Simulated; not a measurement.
VC (rock salt, space group No. 225), a = 4.0876 Å, b = 4.0876 Å, c = 4.0876 Å, α = 90.00°, β = 90.00°, γ = 90.00°; the cell used has 2 atoms.

Relaxed with LDA.

**Question.** Which orbitals make up the states near the Fermi level in DFT-LDA with PAW potentials?

**Answer.** Within 0.5 eV of the Fermi level: V 3d 83 %, C 2p 14 %. Projections are on Löwdin-orthogonalised atomic valence shells; empty p or d shells of many metals are not among them.

**Question.** Tabulate the density of states.

**Answer.** States/eV per cell of 2 atoms, in 0.25 eV bins, energy from the Fermi level.

```csv
E (eV),total,V 3d,C 2p,C 2s
-7.85,0.02,0.01,0.01,0.00
-7.60,0.11,0.04,0.06,0.00
-7.35,0.19,0.06,0.10,0.01
-7.10,0.27,0.09,0.15,0.01
-6.85,0.37,0.13,0.20,0.02
-6.60,0.53,0.18,0.29,0.02
-6.35,0.80,0.28,0.43,0.03
-6.10,0.90,0.31,0.49,0.03
-5.85,1.07,0.36,0.61,0.03
-5.60,1.11,0.34,0.67,0.03
-5.35,0.83,0.24,0.52,0.02
-5.10,0.81,0.20,0.54,0.02
-4.85,1.81,0.69,1.01,0.03
-4.60,2.55,1.25,1.21,0.03
-4.35,2.19,1.18,0.96,0.02
-4.10,2.63,1.39,1.18,0.02
-3.85,1.84,1.02,0.78,0.01
-3.60,1.37,0.78,0.56,0.01
-3.35,1.04,0.58,0.44,0.01
-3.10,0.84,0.46,0.35,0.01
-2.85,0.69,0.38,0.30,0.01
-2.60,0.57,0.31,0.25,0.00
-2.35,0.48,0.26,0.21,0.00
-2.10,0.40,0.21,0.18,0.00
-1.85,0.31,0.16,0.14,0.00
-1.60,0.28,0.16,0.11,0.00
-1.35,0.34,0.22,0.12,0.00
-1.10,0.50,0.33,0.16,0.00
-0.85,0.65,0.45,0.18,0.00
-0.60,0.72,0.53,0.17,0.01
-0.35,0.89,0.69,0.17,0.01
-0.10,1.02,0.83,0.15,0.01
0.15,1.15,0.97,0.14,0.01
0.40,1.32,1.15,0.13,0.01
0.65,1.56,1.40,0.13,0.02
0.90,1.93,1.77,0.12,0.02
1.15,3.03,2.81,0.17,0.04
1.40,2.42,2.16,0.20,0.04
1.65,0.88,0.69,0.16,0.01
1.90,1.18,0.88,0.27,0.02
2.15,2.21,1.55,0.58,0.03
2.40,3.93,2.53,1.23,0.05
2.65,1.37,0.78,0.55,0.01
2.90,0.49,0.27,0.20,0.01
3.15,0.55,0.29,0.22,0.02
3.40,0.63,0.34,0.24,0.03
3.65,0.72,0.39,0.26,0.05
3.90,0.80,0.43,0.27,0.07
4.15,0.87,0.46,0.27,0.10
4.40,0.92,0.48,0.27,0.12
4.65,1.08,0.56,0.28,0.16
```

Space group Fm-3m (rock salt). The LDA relaxation kept the symmetry of its start; of distortions, only those at the zone centre were tested. No spin polarisation was allowed.

Potentials: the later of the program's two PAW sets.
